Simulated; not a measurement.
C (P6_3/mmc), relaxed with r²SCAN (plane waves, PAW): a = b = 4.436 Å, c = 2.522 Å, α = β = 90.00°, γ = 120.00°.

* **gap (eV)**: 2.44
* **B₀ by P(V) fit (GPa)**: 329
* **electron conductivity mass (mₑ)**: 0.19

Problem. The same phase is relaxed and computed with PBE in the same code. What are the cell and these values now?

Solution. a = b = 4.4569 Å, c = 2.5299 Å, α = β = 90.00°, γ = 120.00°.

- gap (eV) = 2.27
- B₀ by P(V) fit (GPa) = 315
- electron conductivity mass (mₑ) = 0.20

Built on a structure type that need not be the filed one of that space group: C, P6_3/mmc (C on 6h). Not the usual ambient phase: C, P6_3/mmc (C on 6h). All cells were relaxed under the symmetry of their starts (and spin orders); stability against distortions was not tested throughout.

Potentials: the earlier of the program's two PAW sets. The files were generated under PBE; for other functionals the program regenerates the frozen cores, and for LDA and PBEsol the local potential too.

The program is a plane-wave DFT code.
